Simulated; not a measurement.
SiC:
```yaml
crystal:
  lattice:
    - [0.00000, 2.02769, 2.02769]
    - [2.02769, 0.00000, 2.02769]
    - [2.02769, 2.02769, 0.00000]
  atoms:
    - { symbol: C, position: [0.00000, 0.00000, 0.00000] }
    - { symbol: Si, position: [0.50000, 0.50000, 0.50000] }
```

Relaxed with PBE. Special points in fractions of this cell's reciprocal vectors: Γ (0.000, 0.000, 0.000); X (0.500, 0.000, 0.500); U (0.625, 0.250, 0.625); K (0.375, 0.375, 0.750); L (0.500, 0.500, 0.500); W (0.500, 0.250, 0.750).

Task: List the band energies nearest the Fermi level at these points for the unnamed program at the PBE level (PAW).

Result: In eV from the Fermi level; about four levels below and three above (degenerate sets whole), none deeper than 8.9 eV; … stands for higher levels left out; points with the same levels are listed once.

```
k              below           above
-  -----------------  --------------
Γ                  –  0.04 0.04 0.04
X  -4.24 -4.24 -0.92          2.59 …
U  -8.75 -8.33 -3.41     1.22 7.55 …
L        -0.99 -0.99     5.29 5.29 …
W  -7.83 -7.83 -7.06     4.65 7.93 …
```

Space group Fm-3m (rock salt). This is a known high-pressure phase of the composition, computed here at zero pressure and temperature. Symmetry was held in the PBE relaxation; its stability against distortions is not shown here. Its formation energy is positive at this level, so the cell may be metastable or incomplete.

Potentials: the later of the program's two PAW sets.
